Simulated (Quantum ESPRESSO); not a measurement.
```
CELL_PARAMETERS angstrom
      3.15534     0.00000     0.00000
     -1.57767     2.73260     0.00000
      0.00000     0.00000     4.59388
ATOMIC_POSITIONS crystal
  H  0.66667 0.33333 0.56318
  H  0.33333 0.66667 0.43682
  O  0.66667 0.33333 0.77322
  O  0.33333 0.66667 0.22678
  Mg 0.00000 0.00000 0.00000
```

Cell and atoms were relaxed with PBE+D3(BJ) from Materials Project entry mp-30247, within its symmetry.

### Question
What does PBEsol (pw.x of Quantum ESPRESSO, ONCV potentials, no spin-orbit coupling) give for the electronic structure near the Fermi level?

### Answer
The PBEsol gap is direct, 4.39 eV at Γ.
